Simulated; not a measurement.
A plane-wave DFT run (scalar-relativistic PAW potentials unless the input names others): input and command.

```yaml
crystal:
  lattice:
    - [3.669628381, 0.0, 0.0]
    - [0.0, 3.669628381, 0.0]
    - [0.0, 0.0, 3.669628381]
  atoms:
    - { symbol: B, position: [0.0, 0.5, 0.5] }
    - { symbol: B, position: [0.5, 0.0, 0.5] }
    - { symbol: B, position: [0.5, 0.5, 0.0] }
    - { symbol: As, position: [0.0, 0.0, 0.0] }
basis:
  ecutwfc: 420
kpoints:
  mp_grid: { grid: [12, 11, 13] }
hamiltonian:
  xc: pbesol
scf:
  occupations: { method: gaussian, width: 0.1 }
  max_iter: 60
output:
  forces: true
  eigenvalues: true
  stress: true
```

```bash
dft run input.yaml --threads 1 --pin off --max-ram 1331MiB --backend cpu --events-out ev --progress --plain --runs-dir out
```

Abridged log:
```
Basis set: ecut = 420 eV, 949 PW (Γ), exchange–correlation on 50×50×50 points (8 copies of the dense FFT grid, shifted against one another)
Bands: 16, of which v1, the nominal top of the filled ones, is band 12 counted from 1 (11 counted from 0)
Symmetry: 8 space group operations
k-points: 294 of 1716
SCF iter   1: F=—  HF=-5262.463737 eV  |F-HF|=—  |Δ(HF+E_count)|=         —  Δρ=4.70e-3  dr2=1.07e-2  ethr=1.77e-3  ⟨swp⟩=5.0  Hψ=20741  notcnv=0
SCF iter   2: F=—  HF=-5262.461373 eV  |F-HF|=—  |Δ(HF+E_count)|=   2.36e-3  Δρ=2.42e-3  dr2=2.44e-3  ethr=4.44e-5  ⟨swp⟩=1.0  Hψ=7056  notcnv=0
SCF iter   3: F=—  HF=-5262.460835 eV  |F-HF|=—  |Δ(HF+E_count)|=   5.38e-4  Δρ=3.53e-4  dr2=1.17e-4  ethr=1.01e-5  ⟨swp⟩=2.0  Hψ=7956  notcnv=0
SCF iter   4: F=—  HF=-5262.460751 eV  |F-HF|=—  |Δ(HF+E_count)|=   8.40e-5  Δρ=1.20e-4  dr2=3.12e-6  ethr=4.87e-7  ⟨swp⟩=2.0  Hψ=8204  notcnv=0
SCF iter   5: F=—  HF=-5262.460751 eV  |F-HF|=—  |Δ(HF+E_count)|=   7.12e-7  Δρ=3.52e-5  dr2=4.39e-7  ethr=1.30e-8  ⟨swp⟩=2.0  Hψ=8216  notcnv=0
SCF iter   6: F=—  HF=-5262.460751 eV  |F-HF|=—  |Δ(HF+E_count)|=   6.22e-7  Δρ=1.40e-5  dr2=1.15e-7  ethr=4.17e-10  ⟨swp⟩=5.2  Hψ=21634  notcnv=0
SCF iter   7: F=-5262.460751 eV  HF=-5262.460751 eV  |F-HF|=2.93e-8  |Δ(HF+E_count)|=   6.75e-8  Δρ=6.24e-6  dr2=3.11e-8  ethr=4.17e-10  ⟨swp⟩=4.0  Hψ=15132  notcnv=0
SCF 1 converged in 7 iterations: F = -5262.460751 eV  dr2 = 3.11e-8
SCF converged after 7 iterations
Free energy (F): -5262.460751 eV
Harris-Foulkes:  -5262.460751 eV  (|F-HF|=2.93e-8)
Internal energy: -5262.452807 eV  (E = F + TS)
E sigma→0 (E₀):  -5262.456779 eV
Entropy (-TS):   -0.007943 eV (-1.986 meV/atom)
Fermi energy:    8.907145 eV
--- Forces (eV/Å), atoms counted from 1 ---
  atom   1  B      0.00000000     0.00000000     0.00000000
  atom   2  B      0.00000000     0.00000000     0.00000000
  atom   3  B      0.00000000     0.00000000     0.00000000
  atom   4  As     0.00000000     0.00000000     0.00000000
--- Stress (GPa, compression-positive) ---
      -20.053905       0.000000       0.000000
        0.000000     -20.989391       0.000000
        0.000000       0.000000     -21.076576
  P = ⅓ Tr σ = -20.7066 GPa (-207.066 kbar)
```

Task: What should be changed?

Result: The fault is a mesh that breaks the symmetry (kpoints.mp_grid.grid: [12, 12, 12] → [12, 11, 13], the first being the value of the sound run). Setting it back cures it. The log, from which this was withheld above, says: «Warning: crystal.symmetry: narrowed to the stabiliser of the k-point mesh — unitary ops 48 → 8; excluded 40 operations that carry a point of the 12×11×13 mesh (shift [0, 0, 0]) off the mesh (the run samples exactly the mesh kpoints.mp_grid names, as under crystal.symmetry.detect: false, and its converged state has the mesh's symmetry, not the crystal's; ε∞ …» The run converged all the same, with an energy at zero smearing 1.67 meV/atom above the reference's, pressure -20.71 GPa, largest force 0.000 eV/Å, no gap on the mesh, so convergence alone doesn't show that an input is right. A reference run from the same start on usual settings converged with pressure -20.34 GPa, largest force 0.000 eV/Å, no gap on the mesh.

Cost: of two timed runs behind this (inputs of 4 atoms), the shorter needed 2.7 s of wall time and the longer 9.7 s, on one thread (processor not recorded). Of these: PBEsol single point, 2.7 s. The program was a development build.
